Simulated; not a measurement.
Data:

InSb:
Space group P6₃/mmc (No. 194); a = 4.1735 Å, b = 4.1735 Å, c = 7.3489 Å, α = 90.00°, β = 90.00°, γ = 120.00°

```csv
atom,site,symmetry,x,y,z
In,2a,-3m.,0.0000,0.0000,0.0000
Sb,2c,-6m2,0.3333,0.6667,0.2500
```

This is the PBEsol-relaxed structure.

Q: All from DFT-PBEsol with PAW potentials, unless another level is named. Give the electronic character.

A: metallic (no gap).

Q: What about the density of states at the Fermi level?

A: 0.53 states/eV per atom (mean over ±0.08 eV).

Q: Predict the formation energy from the elements (no fitted shifts).

A: 0.032 eV/atom.

Q: And the gap with spin–orbit coupling?

A: none (metallic).

Space group P6_3/mmc (NiAs type). The start of the workflow was typed in or built on a structure type; neither database checked (COD, Materials Project) lists it. It is not the phase usual at ambient conditions (space group No. 216). The cell was relaxed with PBEsol under the symmetry of its start; of distortions, only those at the zone centre were tested. The references are the lowest solids computed at this level, not always the standard phases. Spin–orbit coupling is left out wherever it is not named.

Potentials: the earlier of the program's two PAW sets. The files were generated under PBE; for other functionals the program regenerates the frozen cores, and for LDA and PBEsol the local potential too.
